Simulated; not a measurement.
With PBEsol (plane waves, PAW), CdTe in the rock salt structure (Fm-3m) relaxes to a = 5.997 Å. Te has 6 nearest neighbours from 3.00 Å (octahedral); Cd has 6 nearest neighbours from 3.00 Å (octahedral). Its formation energy from the elements is -0.26 eV/atom, with no fitted shifts.

Electronic character: metallic (no gap).

The bulk modulus is 56.1 GPa. The relaxed-ion elastic constants in GPa are C11 = 103, C12 = 33.3, C44 = 17.0. The elastic constants imply a Debye temperature near 195 K. The highest mode at Γ lies at 86 cm⁻¹.

This is a known high-pressure phase of the composition, computed here at zero pressure and temperature. The cell was relaxed with PBEsol under the symmetry of its start; of distortions, only those at the zone centre were tested. As this level gives no gap, shear constants depend on the k-mesh and smearing (Fermi–Dirac, 0.1 eV here). As this level gives no gap, phonon frequencies hold no LO–TO term and depend on the k-mesh and smearing (Fermi–Dirac, 0.1 eV here). The references are the lowest solids computed at this level, not always the standard phases. Spin–orbit coupling is left out wherever it is not named.

Potentials: the later of the program's two PAW sets.
